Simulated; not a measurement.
Problem. BeBr2 in space group Ibam (No. 72; Be on 4a, Br on 8j) is relaxed with DFT-PBE with PAW potentials. What lattice parameters of the conventional cell result?

Solution. a = 6.481 Å, b = 11.897 Å, c = 5.587 Å.

Problem. Give the free coordinates with the occupied sites.

Solution. In one choice of origin and axes:

```
atom  site  symmetry       x       y       z
----  ----  --------  ------  ------  ------
Be      4a       222  0.0000  0.0000  0.2500
Br      8j       ..m  0.1853  0.1010  0.0000
```

Problem. Is it a metal or does it have a gap at this level?

Solution. A gap of 5.16 eV, indirect.

The workflow started from a Materials Project entry (that database holds measured and hypothetical structures alike); the Crystallography Open Database files this formula in space group No. 72, but the cells were not matched. Its standing as an ambient phase is unchecked. The cell was relaxed with PBE under the symmetry of its start; whether a distortion lowers the energy is not shown. The volume lies over 15 % above that of the usual cell of this phase: another minimum, or an error of the functional. A crystal of weakly bound chains computed without a dispersion correction: the cell and the soft elastic constants depend strongly on that. Scalar-relativistic: spin–orbit coupling is off unless named, which matters more the heavier the elements.

Potentials: the later of the program's two PAW sets.
